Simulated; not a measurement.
The relaxed structure here is a generated cell of SiC: the first start was made by placing the elements on the sites of a structure type, and the end was not matched to a known phase here, so it may be hypothetical. Known forms of SiC include space group No. 186, 216.

A relaxed structure of SiC. Space group P6₃/mmc (No. 194), NiAs type. All values below come from PBE (plane waves to 420 eV, PAW, scalar-relativistic).

```xyz
4
Lattice="2.8702 0.0000 0.0000 -1.4351 2.4857 0.0000 0.0000 0.0000 4.7546" Properties=species:S:1:pos:R:3 pbc="T T T"
Si     0.0000     0.0000     2.3773
Si     0.0000     0.0000     0.0000
C      0.0000     1.6571     1.1886
C      1.4351     0.8286     3.5659
```

```json
{
 "volume_per_atom": "8.48 Å³",
 "band_gap": "no gap (metallic)",
 "Density of states at the Fermi level": "about 0.12 states/eV/atom (0.05 eV Fermi–Dirac broadening, 19×19×10 k-mesh)",
 "shortest_distances": "C–Si 2.04 Å; Si–Si 2.38 Å; C–C 2.87 Å",
 "k-mesh": "19×19×10"
}
```

No spin polarisation in the result.

The run could not lose the symmetry of its start, so the end can be a saddle point.
